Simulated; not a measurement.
Input and command of a calculation (plane waves; scalar-relativistic PAW potentials unless the input names others):

```yaml
crystal:
  lattice:
    - [0.3846956798, 4.9169538573, -3.2319067092]
    - [-0.3846956798, -4.9169538573, -3.2319067092]
    - [-4.9169538573, -0.3846956798, 3.2319067092]
  atoms:
    - { symbol: Xx, position: [0.5, 0.5, 0.0] }
    - { symbol: Ru, position: [0.0, 0.0, 0.0] }
    - { symbol: Ru, position: [0.2128110557, 0.7128110557, 0.5] }
    - { symbol: Ru, position: [0.7871889443, 0.2871889443, 0.5] }
    - { symbol: Se, position: [0.5, 0.1913646841, 0.6913646841] }
    - { symbol: O, position: [0.0, 0.7129406954, 0.7129406954] }
    - { symbol: O, position: [0.555879051, 0.7447236616, 0.8111553894] }
    - { symbol: O, position: [0.0664317278, 0.2552763384, 0.8111553894] }
    - { symbol: Se, position: [0.5, 0.8086353159, 0.3086353159] }
    - { symbol: O, position: [0.0, 0.2870593046, 0.2870593046] }
    - { symbol: O, position: [0.9335682722, 0.7447236616, 0.1888446106] }
    - { symbol: O, position: [0.444120949, 0.2552763384, 0.1888446106] }
basis:
  ecutwfc: 420
kpoints:
  mp_grid: { grid: [8, 8, 8] }
hamiltonian:
  xc: pbe
scf:
  occupations: { method: gaussian, width: 0.1 }
  max_iter: 60
output:
  forces: true
  eigenvalues: true
  stress: true
```

```bash
dft run input.yaml --threads 2 --pin off --max-ram 5120MiB --backend cpu --events-out ev --progress --plain --runs-dir out
```

**Question.** What is wrong with this input?

**Answer.** The program refuses it, because of an unknown element (crystal.atoms[0].symbol: "Ru" → "Xx"). With the sound run's settings it is accepted.

Abridged log:
```
Error: YAML parse error: error: line 7 column 17: `Xx` is not an element symbol (H … Og, case-exact)
 --> <input>:7:17
  |
5 |     - [-4.9169538573, -0.3846956798, 3.2319067092]
6 |   atoms:
7 |     - { symbol: Xx, position: [0.5, 0.5, 0.0] }
  |                 ^ `Xx` is not an element symbol (H … Og, case-exact)
8 |     - { symbol: Ru, position: [0.0, 0.0, 0.0] }
9 |     - { symbol: Ru, position: [0.2128110557, 0.7128110557, 0.5] }
  |
```